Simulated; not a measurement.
Q: Each is relaxed and computed with r²SCAN (plane waves, PAW). Which is the only one with a gap?
A) Sc2C, P-3m1 (Sc on 2d, C on 1b)
B) BIr, P-6m2 (B on 1b, Ir on 1e)
C) B4C, Cm (Pearson symbol mS30)
D) WC, P-6m2 (W on 1a, C on 1f)

A: C, B4C, Cm (Pearson symbol mS30). B4C: gap 3.22 eV (indirect); BIr: metal; WC: metal; Sc2C: metal. Standing as an ambient phase not checked: B4C, Cm (Pearson symbol mS30); BIr, P-6m2 (B on 1b, Ir on 1e); Sc2C, P-3m1 (Sc on 2d, C on 1b). All cells were relaxed under the symmetry of their starts (and spin orders); stability against distortions was not tested throughout. Rows with no word on spin ran without spin polarisation. Scalar-relativistic: spin–orbit coupling is off unless named, which matters more the heavier the elements.

Potentials: the later of the program's two PAW sets.
